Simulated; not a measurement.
A starting guess for AlIr:

```
CELL_PARAMETERS angstrom
      1.53636    -4.67160     0.00000
      1.53636     4.67160     0.00000
      0.00000     0.00000     3.85594
ATOMIC_POSITIONS crystal
  Al 0.63900 0.36100 0.25000
  Ir 0.91800 0.08200 0.25000
  Al 0.36100 0.63900 0.75000
  Ir 0.08200 0.91800 0.75000
```

**Question.** What pressure and largest force component does PBEsol (plane waves, PAW) find here?

**Answer.** 23.0 GPa and 3.35 eV/Å.

**Question.** Cell and atoms are relaxed under the start's symmetry. What changes?

**Answer.** The volume grows by 4.2 % and the energy changes by -264 meV/atom; space group Cmcm. Structure at the end of this first relaxation, on a coarse k-mesh:
```
CELL_PARAMETERS angstrom
      1.43244    -4.77335     0.00000
      1.43244     4.77335     0.00000
      0.00000     0.00000     4.21659
ATOMIC_POSITIONS crystal
  Al 0.64709 0.35291 0.25000
  Ir 0.91038 0.08962 0.25000
  Al 0.35291 0.64709 0.75000
  Ir 0.08962 0.91038 0.75000
```

The start of the workflow was typed in or built on a structure type; neither database checked (COD, Materials Project) lists it. Whether it is the stable phase at ambient conditions was not checked. The cell was relaxed with PBEsol under the symmetry of its start; whether a distortion lowers the energy is not shown. No spin polarisation was allowed. Spin–orbit coupling is left out wherever it is not named.

Potentials: the earlier of the program's two PAW sets. The files were generated under PBE; for other functionals the program regenerates the frozen cores, and for LDA and PBEsol the local potential too.
